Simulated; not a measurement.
A plane-wave DFT run (scalar-relativistic PAW potentials unless the input names others): input and command.

```yaml
crystal:
  lattice:
    - [0.0, 2.7517571709, 2.7517571709]
    - [2.7517571709, 0.0, 2.7517571709]
    - [2.7517571709, 2.7517571709, 0.0]
  atoms:
    - { symbol: Mn, position: [0.5, 0.5, 0.5], spin: 1.03 }
    - { symbol: Mn, position: [0.75, 0.75, 0.75], spin: 1.03 }
    - { symbol: B, position: [0.125, 0.125, 0.125] }
    - { symbol: B, position: [0.625, 0.125, 0.125] }
    - { symbol: B, position: [0.125, 0.125, 0.625] }
    - { symbol: B, position: [0.125, 0.625, 0.125] }
basis:
  ecutwfc: 420
kpoints:
  mp_grid: { grid: [12, 12, 12] }
hamiltonian:
  xc: pbe
scf:
  occupations: { method: gaussian, width: 0.1 }
  max_iter: many
output:
  forces: true
  eigenvalues: true
  stress: true
magnetization:
  spin_polarized: true
```

```bash
dft run input.yaml --threads 1 --pin off --max-ram 2560MiB --backend cpu --events-out ev --progress --plain --runs-dir out
```

Question: What will the program do with this input?

Answer: The program refuses it, because of a value of the wrong type (scf.max_iter: not typed → "many"). Without that key it is accepted.

Abridged log:
```
Error: YAML parse error: error: line 21 column 13: invalid u64
  --> <input>:21:13
   |
19 | scf:
20 |   occupations: { method: gaussian, width: 0.1 }
21 |   max_iter: many
   |             ^ invalid u64
22 | output:
23 |   forces: true
   |
```